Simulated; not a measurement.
Input:

LaBiS2O:
```cif
data_Bi2La2O2S4
_chemical_formula_sum 'La2 Bi2 S4 O2'
_space_group_name_H-M_alt 'P4/nmm :1'
_space_group_IT_number 129
_space_group_name_Hall 'P 4ab 2ab -1ab'
_cell_length_a 3.97386
_cell_length_b 3.97386
_cell_length_c 13.75891
_cell_angle_alpha 90.000
_cell_angle_beta 90.000
_cell_angle_gamma 90.000
loop_
_space_group_symop_operation_xyz
  'x, y, z'
  '-y+1/2, x+1/2, z'
  '-x, -y, z'
  'y+1/2, -x+1/2, z'
  'x+1/2, -y+1/2, -z'
  '-y, -x, -z'
  '-x+1/2, y+1/2, -z'
  'y, x, -z'
  '-x+1/2, -y+1/2, -z'
  'y, -x, -z'
  'x+1/2, y+1/2, -z'
  '-y, x, -z'
  '-x, y, z'
  'y+1/2, x+1/2, z'
  'x, -y, z'
  '-y+1/2, -x+1/2, z'
loop_
_atom_site_label
_atom_site_type_symbol
_atom_site_symmetry_multiplicity
_atom_site_Wyckoff_symbol
_atom_site_fract_x
_atom_site_fract_y
_atom_site_fract_z
_atom_site_occupancy
La1 La 2 c 0.00000 0.50000 0.40991 1
Bi1 Bi 2 c 0.50000 0.00000 0.12946 1
S1 S 2 c 0.00000 0.50000 0.10691 1
S2 S 2 c 0.50000 0.00000 0.31015 1
O1 O 2 b 0.50000 0.50000 0.50000 1
```

This is the LDA-relaxed structure.

### Question
All from DFT-LDA with PAW potentials, unless another level is named. Estimate the band gap.

### Answer
0.67 eV (smallest direct gap 0.67 eV).

### Question
Predict the conduction-band minimum.

### Answer
on the Γ–X line, 95 % of the way from Γ (4 equivalent valleys).

### Question
Predict the valence-band maximum.

### Answer
on the Γ–X line, 94 % of the way from Γ.

The first step of the workflow began from a Materials Project structure, measured or hypothetical; the Crystallography Open Database copy checked does not list it. Its standing as an ambient phase is unchecked. Symmetry was held in the LDA relaxation; phonons show weakly imaginary modes. A crystal of weakly bound layers computed without a dispersion correction: the cell and the soft elastic constants depend strongly on that. Scalar-relativistic: spin–orbit coupling is off unless named, which matters more the heavier the elements.

Potentials: the earlier of the program's two PAW sets. The files were generated under PBE; for other functionals the program regenerates the frozen cores, and for LDA and PBEsol the local potential too.
